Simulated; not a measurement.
SiO2:
```
CELL_PARAMETERS angstrom
      3.99110    -4.32227     0.00000
      3.99110     4.32227     0.00000
      0.00000     0.00000     4.70184
ATOMIC_POSITIONS crystal
  Si 0.97268 0.65221 0.36586
  Si 0.02732 0.34779 0.86586
  Si 0.65221 0.97268 0.63414
  Si 0.34779 0.02732 0.13414
  O  0.51690 0.10232 0.39266
  O  0.48310 0.89768 0.89266
  O  0.10232 0.51690 0.60734
  O  0.89768 0.48310 0.10734
  O  0.25255 0.25255 0.00000
  O  0.74745 0.74745 0.50000
  O  0.13974 0.86026 0.25000
  O  0.86026 0.13974 0.75000
```

x, y and z are the axes in which the lattice vectors are written.

Problem. Give the high-frequency dielectric tensor and the Born effective charge tensors of the independent atoms from DFPT, the unnamed program at the LDA level (PAW).

Solution. 
ε∞:
```
2.33  0.00  0.00
0.00  2.37  0.00
0.00  0.00  2.41
```
Z* of atom 1 (Si), rows: field, columns: displacement, in e:
```
 3.19   0.52  -0.26
 0.13   3.32   0.36
-0.05   0.01   3.46
```
Z* of atom 5 (O), rows: field, columns: displacement, in e:
```
-1.28   0.42  -0.49
 0.30  -1.50   0.63
-0.44   0.68  -2.14
```
Z* of atom 9 (O), rows: field, columns: displacement, in e:
```
-1.03   0.00   0.00
 0.00  -2.58   0.68
 0.00   0.56  -1.32
```
Z* of atom 11 (O), rows: field, columns: displacement, in e:
```
-2.78   0.00   0.65
 0.00  -1.05   0.00
 0.63   0.00  -1.31
```

Space group C222_1. The first step of the workflow began from a Materials Project structure, measured or hypothetical; the Crystallography Open Database files this formula in space group No. 20, but the cells were not matched. It is not the phase usual at ambient conditions (space group No. 92, 152, 154). Symmetry was held in the LDA relaxation; its stability against distortions is not shown here.

Potentials: the later of the program's two PAW sets.
